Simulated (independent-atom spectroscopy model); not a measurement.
# Angle-resolved photoemission from 2.5 nm B₄C on Al₂O₃

Model calculation of the angle-resolved photoelectron peak ratio of a uniform film on a substrate, with effective attenuation lengths from TPP-2M inelastic mean free paths (nominal band gaps) corrected for elastic scattering by the single-scattering albedo, Dirac-Hartree-Slater cross sections, magic-angle geometry in the dipole approximation. Angles are from the surface normal. Film B₄C (2.4 g/cm³) on Al₂O₃ (3.95 g/cm³), photon energy 1486.7 eV, peaks B 1s (film) and O 1s (substrate).

Attenuation lengths: 2.94 nm for the film peak in the film, 2.27 nm for the substrate peak in the film and 2.06 nm in the substrate.

The ratio is R = R∞·[1 − exp(−d/(L_f cos θ))]/exp(−d/(L_s cos θ)), with L_f and L_s the first two lengths and R∞ = 0.3537 the ratio of the bulk signals, which holds the third.

```
emission angle (°)  film/substrate ratio
                 0                 0.608
                10                 0.625
                20                 0.679
                30                 0.787
                40                 0.996
                45                  1.17
                50                  1.44
                55                  1.86
```
